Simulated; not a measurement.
RhSe2 in space group Pa-3 (No. 205; Rh on 4a, Se on 8c) at seven volumes, r²SCAN in a plane-wave PAW code, atoms relaxed at each in a fixed cubic cell. One row is withheld.

| V (Å³/atom) | P (GPa) |
|---|---|
| 16.800 | ? |
| 17.353 | 8.82 |
| 17.907 | 4.03 |
| 18.461 | 0.00 |
| 19.015 | -3.38 |
| 19.569 | -6.16 |
| 20.122 | -8.49 |

Problem. Fit the shown pressures and predict the withheld one.

Solution. P = (3/2)B₀(x^(7/2) − x^(5/2))[1 + (3/4)(B′ − 4)(x − 1)] with x = (V₀/V)^(2/3). Least squares on the six rows gives V₀ = 18.460 Å³/atom, B₀ = 122 GPa, B′ = 5.00. At V = 16.800, x = 1.0648 and P = 14.56 GPa. The run itself gave 14.53 GPa.

The workflow started from an entry of the Crystallography Open Database (COD). Its standing as an ambient phase is unchecked. Symmetry was held in the r²SCAN relaxation; whether a distortion lowers the energy is not shown. The run is not spin-polarised.

Potentials: the later of the program's two PAW sets.
